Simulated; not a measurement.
Fields on a plane of MoGe2 (space group I4/mmm)

```yaml
crystal:
  lattice:
    - [-1.65940, 1.65940, 4.09656]
    - [1.65940, -1.65940, 4.09656]
    - [1.65940, 1.65940, -4.09656]
  atoms:
    - { symbol: Ge, position: [0.66167, 0.66167, 0.00000] }
    - { symbol: Ge, position: [0.33833, 0.33833, 0.00000] }
    - { symbol: Mo, position: [0.00000, 0.00000, 0.00000] }
```

The slice is a (001) plane (indices of the conventional cell) through the point (0.000, 0.000, 0.000) (fractional), spanned by u = [101] and v = [011] in vectors of this cell: u (3.32 Å) and v (3.32 Å, at 90° to u). It covers one period; positions are fractions (u, v).

Atoms on it: Mo at (0.00, 0.00).

Calculation: r2SCAN (plane waves to 500 eV, PAW, scalar-relativistic). k mesh 20×20×20. Near the nuclei the fields are pseudised (PAW); where an atom keeps semicore shells as valence, they peak there. MoGe2 is run without spin polarisation. MoGe2 was relaxed with its symmetry unable to fall. This structure of MoGe2 comes from the Materials Project and wasn't matched to a measured cell, so whether it has been observed is unchecked.

```
|xxxxxxxxxxxx002266999999662200xxxxxxxxxx|
|xxxxxxxxxxxx003377999999773300xxxxxxxxxx|
|xxxxxxxxxxxx005588999999885500xxxxxxxxxx|
|xxxxxxxxxx0033668899999988663300xxxxxxxx|
|xxxxxxxx00225577889999998877552200xxxxxx|
|xx00000033557777888888888877775533000000|
|2222335566777777777777777777777766553322|
|6666778888888877666666666677888888887766|
|9999999999998877665555556677889999999999|
|9999999999998877665555556677889999999999|
|9999999999998877665555556677889999999999|
|6666778888888877666666666677888888887766|
|2222335566777777777777777777777766553322|
|xx00000033557777888888888877775533000000|
|xxxxxxxx00225577889999998877552200xxxxxx|
|xxxxxxxxxx0033668899999988663300xxxxxxxx|
|xxxxxxxxxxxx005588999999885500xxxxxxxxxx|
|xxxxxxxxxxxx003377999999773300xxxxxxxxxx|
|xxxxxxxxxxxx002266999999662200xxxxxxxxxx|
|xxxxxxxxxxxxxx22669999996622xxxxxxxxxxxx|
```
Scale: ten equal steps from 2.00 (start of '0') to 10.64 (end of '9'), in the order '0123456789'. Values: electrostatic potential energy of an electron, from the cell's mean, in eV. The map has 20 points along u (two characters each, u = 0 at the left) and 20 along v (v = 0 in the bottom row). Points within 1 Å of a nucleus are blanked (x), as the pseudised field means little there. Values under 2 eV are set to 2. The zero, the cell's mean, hangs on the PAW cores.

```
|99997521000001257999|
|99986421000001246899|
|99875321000001235789|
|77654210000000124567|
|55432110000000112345|
|22221110000000111222|
|11110000000000000111|
|00000000111110000000|
|00000000111110000000|
|00000000111110000000|
|00000000111110000000|
|00000000111110000000|
|11110000000000000111|
|22221110000000111222|
|55432110000000112345|
|77654210000000124567|
|99875321000001235789|
|99986421000001246899|
|99997521000001257999|
|99997521000001257999|
```
Scale: ten equal steps from -0.70 (start of '0') to 0.81 (end of '9'), in the order '0123456789'. Values: log₁₀ of the valence density in e/Å³. The map has 20 points along u (one character each, u = 0 at the left) and 20 along v (v = 0 in the bottom row). The scale is logarithmic, as a density can span decades between atoms and voids.
